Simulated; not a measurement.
Input file:

```yaml
crystal:
  lattice:
    - [-2.119118212, 2.119118212, 7.7697028034]
    - [2.119118212, -2.119118212, 7.7697028034]
    - [2.119118212, 2.119118212, -7.7697028034]
  atoms:
    - { symbol: Cs, position: [0.0, 0.0, 0.0] }
    - { symbol: As, position: [0.34310373, 0.34310373, 0.0] }
    - { symbol: As, position: [0.65689627, 0.65689627, 0.0] }
    - { symbol: Ir, position: [0.75, 0.25, 0.5] }
    - { symbol: Ir, position: [0.25, 0.75, 0.5] }
basis:
  ecutwfc: 420
kpoints:
  mp_grid: { grid: [12, 12, 12] }
hamiltonian:
  xc: lda
scf:
  occupations: { method: gaussian, width: 0.1 }
output:
  forces: true
  stress: true
  eigenvalues: true
```

Command:
```bash
dft run input.yaml --threads 1 --pin off --max-ram 1331MiB --backend cpu --events-out ev --progress --plain --runs-dir out
```

The calculation used DFT LDA, scalar-relativistic, plane waves, PAW.

Abridged output (iterations and final results):

```
SCF iter   1: F=—  HF=-38380.119015 eV  |F-HF|=—  |Δ(HF+E_count)|=         —  Δρ=4.47e-3  dr2=1.76e-2  ethr=1.77e-3  ⟨swp⟩=6.6  Hψ=26990  notcnv=0
SCF iter   2: F=—  HF=-38380.116957 eV  |F-HF|=—  |Δ(HF+E_count)|=   2.06e-3  Δρ=1.73e-3  dr2=4.19e-3  ethr=2.41e-5  ⟨swp⟩=2.2  Hψ=13588  notcnv=0  defer=8
SCF iter   3: F=—  HF=-38380.115094 eV  |F-HF|=—  |Δ(HF+E_count)|=   1.86e-3  Δρ=4.68e-4  dr2=3.36e-4  ethr=5.74e-6  ⟨swp⟩=2.0  Hψ=12526  notcnv=0  defer=8
SCF iter   4: F=—  HF=-38380.114972 eV  |F-HF|=—  |Δ(HF+E_count)|=   1.22e-4  Δρ=7.86e-5  dr2=8.87e-6  ethr=4.60e-7  ⟨swp⟩=2.1  Hψ=12101  notcnv=0  defer=8
SCF iter   5: F=—  HF=-38380.114975 eV  |F-HF|=—  |Δ(HF+E_count)|=   3.03e-6  Δρ=2.53e-5  dr2=1.54e-6  ethr=1.21e-8  ⟨swp⟩=2.1  Hψ=9652  notcnv=0  defer=8
SCF iter   6: F=-38380.114975 eV  HF=-38380.114975 eV  |F-HF|=4.60e-8  |Δ(HF+E_count)|=   6.26e-8  Δρ=4.59e-6  dr2=5.28e-8  ethr=1.37e-10  ⟨swp⟩=7.7  Hψ=30941  notcnv=0
SCF 1 converged in 6 iterations: F = -38380.114975 eV  dr2 = 5.28e-8
SCF converged after 6 iterations
Free energy (F): -38380.114975 eV
Harris-Foulkes:  -38380.114975 eV  (|F-HF|=4.60e-8)
Internal energy: -38380.106053 eV  (E = F + TS)
E sigma→0 (E₀):  -38380.110514 eV
Entropy (-TS):   -0.008922 eV (-1.784 meV/atom)
Fermi energy:    10.116595 eV
--- Per-component energies (eV) ---
  E_band       = -1177.021788
  E_kinetic    = 1588.066556
  E_local      = -11773.417516  (includes V_loc(G=0)·N_el)
  E_nonlocal   = -1135.462312
  E_hartree    = 5535.877104
  E_xc         = -857.643842
  E_vxc        = -877.929343  (∫ρ·V_xc dr)
  E_paw        = -26319.164270  (= ΣΔE_a)
  E_vpaw       = -50.044977  (= ΣTr[D̂ρ^β])
  E_aug_tail   = 0.000134  (compensation charges beyond the density's cutoff)
  E_ewald      = -5423.606127
  E_core_change = 5.244221  (= ΣΔE_core)
  E_smearing   = -0.008922  (= −TS)
--- Forces (eV/Å), atoms counted from 1 ---
  atom   1  Cs     0.00000000     0.00000000     0.00000000
  atom   2  As     0.00000000     0.00000000    -2.16665231
  atom   3  As     0.00000000     0.00000000     2.16665231
  atom   4  Ir     0.00000000     0.00000000     0.00000000
  atom   5  Ir     0.00000000     0.00000000     0.00000000
--- Stress (GPa, compression-positive) ---
      -15.274483       0.000000       0.000000
        0.000000     -15.274483       0.000000
        0.000000       0.000000     -11.757146
  P = ⅓ Tr σ = -14.1020 GPa (-141.020 kbar)
--- Band table (eV; the first three rows and the last of 163) ---
  k-point 0: bands = ["-82.1928", "-82.1822", "-39.1262", "-39.1262", "-38.9933", "-38.9933", "-38.8579", "-38.8299", "-26.1716", "-26.1693", "-26.1635", "-26.1630", "-26.1540", "-26.1540", "-26.1532", "-26.1532", "-26.1390", "-26.1388", "-12.8715", "-2.3660", "-1.4819", "0.5543", "0.6350", "0.6350", "4.4296", "5.1474", "5.3327", "5.3327", "5.5557", "6.9188", "6.9188", "8.1451", "8.3833", "9.1861", "9.6700", "9.6700", "10.4217", "10.8081", "11.2101", "11.9015", "12.5111", "12.5111", "13.3066", "13.9259"]
  k-point 1: bands = ["-82.1925", "-82.1826", "-39.1272", "-39.1165", "-39.0034", "-38.9925", "-38.8570", "-38.8308", "-26.1715", "-26.1693", "-26.1635", "-26.1630", "-26.1542", "-26.1540", "-26.1534", "-26.1533", "-26.1390", "-26.1387", "-12.8642", "-2.2980", "-1.4548", "0.5480", "0.5862", "0.5894", "4.5110", "5.2137", "5.2139", "5.4114", "5.7024", "6.6707", "6.9061", "8.1568", "8.4037", "9.0425", "9.2765", "9.3672", "10.5609", "10.8986", "11.3409", "11.7125", "12.5691", "12.7784", "13.4131", "14.0527"]
  k-point 2: bands = ["-82.1915", "-82.1836", "-39.1301", "-39.0901", "-39.0307", "-38.9902", "-38.8543", "-38.8333", "-26.1712", "-26.1694", "-26.1634", "-26.1631", "-26.1545", "-26.1541", "-26.1538", "-26.1535", "-26.1389", "-26.1387", "-12.8444", "-2.1092", "-1.3833", "0.4685", "0.4715", "0.5350", "4.4863", "5.2821", "5.4234", "5.6340", "6.0078", "6.0295", "6.8519", "8.1131", "8.3771", "8.6813", "8.7041", "8.8026", "10.6721", "11.0635", "11.3231", "11.3617", "12.7984", "13.3473", "13.7126", "14.0883"]
  k-point 162: bands = ["-82.1928", "-82.1822", "-39.1262", "-39.1262", "-38.9933", "-38.9933", "-38.8579", "-38.8299", "-26.1716", "-26.1693", "-26.1635", "-26.1630", "-26.1540", "-26.1540", "-26.1533", "-26.1533", "-26.1390", "-26.1388", "-12.8714", "-2.4340", "-1.3736", "0.5177", "0.6366", "0.6366", "4.7297", "4.7857", "5.3008", "5.3008", "5.5558", "6.9489", "6.9489", "8.1142", "8.7665", "9.1866", "9.5821", "9.7553", "9.7553", "10.4217", "12.1594", "12.3365", "12.3365", "12.7440", "13.0903", "14.0734"]
```

The run converged.

Spin–orbit coupling is left out, which can shift energies with elements as heavy as these.

Time and hardware: the LDA single point behind this (5 atoms in its input) took 60 s on one thread (processor not recorded). The program was a development build.
